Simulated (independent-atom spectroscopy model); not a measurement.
Line intensities are computed for a thin foil, without absorption or detector efficiency. Only a fixed set of main lines is modelled (Kα, Kβ; from Sc Lℓ, Lη, Lα, Lβ1-4,6,15, Lγ1-3; from Gd Mα and Mβ, which are rough), and Siegbahn partners within 80 eV are merged at their weighted mean. Lines under 0.5 % are left out. Conditions: 60 keV beam, spectrum up to 20 keV.

Task: Which composition gives this spectrum?

| energy (keV) | relative intensity |
| --- | --- |
| 1.902 | 1.3 |
| 2.166 | 34.3 |
| 2.253 | 3.8 |
| 2.257 | 12.3 |
| 2.329 | 2.8 |
| 2.367 | 0.83 |
| 2.382 | 1.1 |
| 2.558 | 100.0 |
| 2.683 | 36.0 |
| 2.755 | 8.2 |
| 2.763 | 0.68 |
| 2.836 | 5.5 |
| 2.965 | 2.0 |
| 3.181 | 1.4 |
| 16.521 | 3.2 |
| 16.615 | 6.1 |
| 18.617 | 1.6 |
| 19.150 | 7.2 |
| 19.279 | 13.7 |

In this model the signal per atom, relative to the largest, is 1.00 for the peak at 2.166, 0.972 for the peak at 2.558.

A. Nb₃Ru
B. NbRu₃
C. NbRu
D. Nb₂Ru

Result: B. Assignments: 1.902 Nb Lℓ, 2.166 Nb Lα1,2, 2.253 Ru Lℓ, 2.257 Nb Lβ1, 2.329 Nb Lβ3,4, 2.367 Nb Lβ2,15, 2.382 Ru Lη, 2.558 Ru Lα1,2, 2.683 Ru Lβ1, 2.755 Ru Lβ3,4, 2.763 Ru Lβ6, 2.836 Ru Lβ2,15, 2.965 Ru Lγ1, 3.181 Ru Lγ2,3, 16.521 Nb Kα2, 16.615 Nb Kα1, 18.617 Nb Kβ1,3, 19.150 Ru Kα2, 19.279 Ru Kα1. Intensity over signal per atom gives Nb 34.3/1.00 ≈ 34, Ru 100.0/0.972 ≈ 100, in the ratio 1 : 3.
